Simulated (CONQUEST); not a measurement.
Band structure of SnSe (Pnma, 8 atoms in the cell; from Materials Project mp-691, lattice scaled a little).

```
CELL_PARAMETERS angstrom
     11.95374     0.00000     0.00000
      0.00000     4.22858     0.00000
      0.00000     0.00000     4.81749
ATOMIC_POSITIONS crystal
  Sn 0.61879 0.75000 0.37655
  Sn 0.38121 0.25000 0.62345
  Sn 0.88121 0.25000 0.87655
  Sn 0.11879 0.75000 0.12345
  Se 0.14855 0.25000 0.50918
  Se 0.85145 0.75000 0.49082
  Se 0.35145 0.75000 0.00918
  Se 0.64855 0.25000 0.99082
```

Level of theory: CONQUEST with LDA (PW92), numerical atomic orbitals double-zeta with polarisation (the shipped basis), PseudoDojo norm-conserving potentials made for LDA.

Settings: basis = DZP; Diag.MPMeshX, Y, Z = 1 3 3; potentials = PseudoDojo norm-conserving LDA; Grid.GridCutoff = 175 Ha; DM.SolutionMethod = diagon; Diag.kT = 0.001837 Ha; Diag.GammaCentred = true; minE.SCTolerance = 1.0e-07; SC.MaxIters = 100; SC.LinearMixingFactor = 0.3; SC.KerkerPreCondition = true; SC.KerkerFactor = 0.1 1/bohr; AtomMove.TypeOfRun = static.

The program uses no crystal symmetry, so grid and mesh can part values that symmetry would make equal. The atom-centred basis is finite, which shifts total energies, pressures and forces against plane waves. The structure comes from a collection of computed structures, made at another level of theory; the collection holds predicted forms beside known ones. Its lattice was then scaled.

Predict the gap along the standard path and the places of the band edges.

The gap along the path is 0.76 eV, from a point between Y and Γ to a point between Γ and X; the smallest direct gap on it is 1.07 eV.

Points are given in units of this cell's reciprocal vectors. Levels in eV from the top of the valence band on the path, bands 57 to 61:
```tsv
point	57	58	59	60	61
Γ (0 0 0)	-1.06	-0.68	-0.44	-0.08	1.08
X (0 0.5 0)	-0.97	-0.97	-0.76	-0.76	1.13
S (0 0.5 0.5)	-1.69	-1.69	-0.92	-0.92	2.67
Y (0 0 0.5)	-0.75	-0.75	-0.14	-0.14	1.37
Z (0.5 0 0)	-1.26	-1.26	-0.22	-0.22	2.45
U (0.5 0.5 0)	-1.05	-1.05	-1.05	-1.05	1.51
R (0.5 0.5 0.5)	-1.05	-1.05	-1.05	-1.05	2.57
T (0.5 0 0.5)	-0.37	-0.37	-0.23	-0.23	1.41
```

Higher empty bands are left out: an atom-centred basis made for the valence describes them poorly.
